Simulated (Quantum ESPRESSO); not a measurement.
**Band energies of PbSnTeSe**

```
CELL_PARAMETERS angstrom
      4.39433     0.00000     0.00000
      0.00000     4.39433     0.00000
      0.00000     0.00000     6.20573
ATOMIC_POSITIONS crystal
  Se 0.00000 0.00000 0.50000
  Sn 0.50000 0.50000 0.50000
  Te 0.50000 0.50000 0.00000
  Pb 0.00000 0.00000 0.00000
```

norm-conserving PBE (stringent potentials; Quantum ESPRESSO, 107 Ry, no spin-orbit coupling); path ΓXMΓZRAZ,XR,MA; energies in eV from the Fermi level.

```csv
k (1/Å),point,band 42,band 43,band 44,band 45,band 46,band 47,band 48,band 49
0.00,Γ,-3.58,-3.58,-2.12,-2.10,-2.10,2.81,3.75,3.75
0.48,,-3.04,-2.72,-2.15,-1.59,-0.58,1.01,1.50,2.53
0.71,X,-3.80,-2.08,-1.69,-1.02,-0.97,1.05,1.31,1.32
1.07,,-4.07,-3.87,-3.64,-2.41,-2.15,2.48,2.97,3.34
1.43,M,-5.40,-3.71,-3.56,-3.56,-3.47,2.81,2.81,4.67
1.63,,-4.59,-3.86,-3.44,-3.44,-2.82,2.95,3.20,3.55
2.14,,-4.07,-2.48,-2.46,-2.14,-0.94,1.50,2.80,3.58
2.44,Γ,-3.58,-3.58,-2.12,-2.10,-2.10,2.81,3.75,3.75
2.69,,-3.40,-3.40,-2.36,-2.36,-1.19,1.93,3.02,3.69
2.95,Z,-2.96,-2.88,-2.88,-2.09,-1.68,1.84,2.34,3.54
3.25,,-2.59,-2.55,-2.39,-1.68,-1.14,1.35,1.39,2.53
3.66,R,-1.78,-1.73,-1.49,-0.37,-0.26,0.26,0.50,0.65
4.17,,-4.29,-4.12,-3.92,-1.25,-0.57,1.06,1.12,3.61
4.38,A,-4.83,-4.42,-4.42,-1.21,-0.53,1.20,1.32,4.06
4.65,,-4.21,-3.51,-3.33,-1.30,-0.67,1.04,1.14,3.00
5.11,,-3.22,-2.27,-2.12,-1.46,-1.11,1.37,1.51,2.25
5.39,Z,-2.96,-2.88,-2.88,-2.09,-1.68,1.84,2.34,3.54
5.39,X,-3.80,-2.08,-1.69,-1.02,-0.97,1.05,1.31,1.32
5.49,,-3.65,-2.07,-1.67,-0.98,-0.94,0.93,1.24,1.27
5.89,R,-1.78,-1.73,-1.49,-0.37,-0.26,0.26,0.50,0.65
5.89,M,-5.40,-3.71,-3.56,-3.56,-3.47,2.81,2.81,4.67
6.40,A,-4.83,-4.42,-4.42,-1.21,-0.53,1.20,1.32,4.06
```

At this level the gap is closed or nearly so: along the path the highest valence and lowest conduction bands touch, or overlap by less than 0.6 eV, a zero-gap or semimetallic result; the valence top lies at 14 % of the way from R to A, the conduction bottom at 80 % of the way from X to R, 0.03 eV lower. Semilocal functionals close the gaps of some narrow-gap semiconductors, so this alone doesn't show that the compound has none.

Spin-orbit coupling is left out; with 6p states at a band edge it can lower the gap by many tenths of an eV, most of a small gap.

Geometry relaxed with PBEsol.

The structure is a Materials Project entry; no match was found in the copy of COD used, and its stability was not checked.
